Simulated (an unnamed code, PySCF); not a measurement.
**H4BN (SMILES BN): properties at several levels of theory**

| quantity | value | level | conditions |
|---|---|---|---|
| highest occupied level | -10.13 eV | CAM-B3LYP/def2-TZVPD, PySCF | [1] |
| highest occupied level | -11.94 eV | HF/def2-TZVPD, PySCF | [1] |
| highest occupied level | -11.97 eV | HF/def2-TZVPD, PySCF | [2] |
| highest occupied level | -7.35 eV | PBE/def2-TZVPD, PySCF | [2] |
| highest occupied level | -7.59 eV | r2SCAN/def2-TZVPD, PySCF | [2] |
| orbital gap | 10.77 eV | CAM-B3LYP/def2-TZVPD, PySCF | [1] |
| orbital gap | 13.38 eV | HF/def2-TZVPD, PySCF | [2] |
| orbital gap | 13.36 eV | HF/def2-TZVPD, PySCF | [1] |
| orbital gap | 6.53 eV | PBE/def2-TZVPD, PySCF | [2] |
| orbital gap | 7.20 eV | r2SCAN/def2-TZVPD, PySCF | [2] |
| atomisation energy | 501.2 kcal/mol | CCSD(T)/CBS(cc-pVQZ,cc-pV5Z) + [CCSDT(Q) - CCSD(T)]/cc-pVTZ + [CCSDTQ - CCSDT(Q)]/cc-pVDZ + core + X2C, the unnamed code | [3] |
| atomisation energy De | 2091.0 kJ/mol | CCSD(T)/CBS(def2-TZVPPD,def2-QZVPPD), the unnamed code | [4] |
| vertical ionisation energy (to the doublet) | 11.44 eV | RI-MP2/CBS(aug-cc-pVTZ,aug-cc-pVQZ)+[CCSD(T)-MP2]/aug-cc-pVTZ, the unnamed code | [4] |

[1] gas phase, geometry PBE-D3(BJ)/def2-TZVP. [2] gas phase, geometry B3LYP-D3(BJ)/def2-TZVP. [3] electronic, to ground-state atoms. No spin-orbit coupling. [4] geometry B3LYP-D3(BJ)/def2-TZVP (unnamed code). Frozen core, no spin-orbit coupling.

Read each number with its level of theory.
